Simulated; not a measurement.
Clean, relaxed (110) surface of Pt, space group Fm-3m (No. 225) (top face towards +c; atoms held fixed, by place in the list: 1, 2, 3):

```
Pt
1.0
     2.77049    0.00000    0.00000
     0.00000    3.91806    0.00000
     0.00000    0.00000   23.92622
Pt
6
Direct
  0.50000 0.50000 0.35526
  0.00000 0.00000 0.41316
  0.50000 0.50000 0.47105
  0.00000 0.00000 0.52780
  0.50000 0.50000 0.59008
  0.00000 0.00000 0.63966
```

These are results of DFT PBEsol, scalar-relativistic, plane waves, PAW, not measurements. Cutoff 420 eV; k points 10×7×1 on the computed 6-atom cell (Γ-centred); Gaussian smearing, width 0.10 eV; no spin polarisation. The cell repeats along c with a dipole correction in the vacuum.

The adsorption energy is E(slab + adsorbate) − E(slab) − E(free adsorbate, spin-polarised where open-shell). With the adsorbate the cell is lengthened along c to keep the vacuum.

Task: B (atom) is put at the bridge (Pt-Pt) at (0.00, 0.50) site, one adsorbate per 10.9 Å². What structure does it relax to?

Result: E_ads = -7.14 eV. Contacts: B–Pt 1.99 Å, B–Pt 2.24 Å.

```xyz
7
Lattice="2.7705 0.0000 0.0000 0.0000 3.9181 0.0000 0.0000 0.0000 25.9262" Properties=species:S:1:pos:R:3 pbc="T T T"
Pt    1.3852    1.9590    8.5000
Pt    0.0000    0.0000    9.8852
Pt    1.3852    1.9590   11.2705
Pt    0.0000    0.0000   12.6671
Pt    1.3852    1.9590   14.1494
Pt    0.0000    0.0000   15.5500
B     0.0000    1.9590   15.9118
```

Each end is the local minimum or symmetric point that its start leads to. The slab is only 6.9 Å thick, so the energies aren't converged with thickness.

The adsorbed runs have no spin polarisation, so weakly bound open-shell ends lie too high.

Cost: 4 runs of about 16 core-minutes in all, on Intel Xeon Processor @ 2.70GHz (shared hosts).